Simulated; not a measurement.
# Property card for SiRu

SiRu:
```
SiRu
1.0
    2.90971     0.00000     0.00000
    0.00000     2.90971     0.00000
    0.00000     0.00000     2.90971
Si Ru
1 1
Direct
  0.50000   0.50000   0.50000
  0.00000   0.00000   0.00000
```

Space group Pm-3m (No. 221), CsCl type; conventional cell a = b = c = 2.9097 Å, α = β = γ = 90.00°.

Method: DFT-PBEsol with PAW potentials. Geometry: relaxed at this level of theory. Other levels are named where they apply.

### Cell and energy

```json
{
  "volume_per_atom": "12.32 Å³",
  "density": "8.71 g/cm³",
  "Formation energy from the elements (no fitted shifts)": "-0.72 eV/atom"
}
```

### Electronic structure

```json
{
  "electronic_character": "metallic (no gap)",
  "Density of states at the Fermi level": "0.11 states/eV per atom (mean over ±0.08 eV)",
  "Gap with spin–orbit coupling": "none (metallic)"
}
```

### Mechanics

```json
{
  "Bulk modulus (Birch–Murnaghan fit)": "277 GPa",
  "Pressure derivative B′": "4.7",
  "Elastic constants (relaxed ions, GPa)": "C11 = 538, C12 = 146, C44 = 86.0",
  "mechanical_stability": "stable (all eigenvalues of C positive)",
  "hill_bulk_and_shear_moduli": "277 and 120 GPa",
  "Young's modulus": "315 GPa",
  "Poisson's ratio": "0.31",
  "debye_temperature_from_the_elastic_constants": "536 K"
}
```

### Phonons

```json
{
  "highest_zone_centre_frequency": "241 cm^-1",
  "zone_centre_stability": "no imaginary mode at Γ"
}
```

The workflow started from a Materials Project entry (that database holds measured and hypothetical structures alike); the Crystallography Open Database copy checked does not list it. Its standing as an ambient phase is unchecked. The cell was relaxed with PBEsol under the symmetry of its start. No spin polarisation was allowed. As this level gives no gap, shear constants depend on the k-mesh and smearing (Fermi–Dirac, 0.1 eV here). As this level gives no gap, phonon frequencies hold no LO–TO term and depend on the k-mesh and smearing (Fermi–Dirac, 0.1 eV here). The references are the lowest solids computed at this level, not always the standard phases. Scalar-relativistic: spin–orbit coupling is off unless named, which matters more the heavier the elements.

Potentials: the earlier of the program's two PAW sets. The files were generated under PBE; for other functionals the program regenerates the frozen cores, and for LDA and PBEsol the local potential too.
